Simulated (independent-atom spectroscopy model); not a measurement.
# Photoelectron survey of Te₂Au

Material: Te₂Au, density 9.356 g/cm³ (from a cell in the Crystallography Open Database). Peak areas are calculated for a homogeneous solid (computed cross sections, dipole angular factors, TPP-2M paths, tabulated binding energies of the elements, no chemical shifts). The TPP-2M gap parameter is set to 0, which shortens the paths if the solid is an insulator. Listed are full shells bound by more than 14 eV, with kinetic energy above 150 eV and area above 1 % of the strongest (a doublet is listed only if both partners pass the cuts on binding and kinetic energy, and then whole if its stronger partner passes 1 %); Auger lines and the 2s levels of N, O and F are left out, and shallow levels are bands in real solids.

Conditions: photon energy 1486.7 eV, 45° between source and analyser.

Peaks as binding energy (eV) (assignment, relative intensity): 40.4 (Te 4d5/2, 16.6), 41.9 (Te 4d3/2, 11.5), 57.2 (Au 5p3/2, 4.1), 74.2 (Au 5p1/2, 1.7), 83.9 (Au 4f7/2, 37.8), 87.6 (Au 4f5/2, 29.7), 103.3 (Te 4p, 22.0), 107.2 (Au 5s, 1.7), 169.4 (Te 4s, 5.9), 335.1 (Au 4d5/2, 39.4), 353.2 (Au 4d3/2, 27.1), 546.3 (Au 4p3/2, 16.8), 573.0 (Te 3d5/2, 100.0), 583.4 (Te 3d3/2, 68.6), 642.7 (Au 4p1/2, 5.6), 762.1 (Au 4s, 4.3), 820.8 (Te 3p3/2, 44.3), 870.8 (Te 3p1/2, 20.2), 1006.0 (Te 3s, 11.3).

Question: How do the shares of the listed intensity compare with the atomic fractions?

Answer: Te: 64.1 % of the intensity, 66.7 % of the atoms; Au: 35.9 % of the intensity, 33.3 % of the atoms. Subshell cross sections and mean free paths differ from peak to peak.
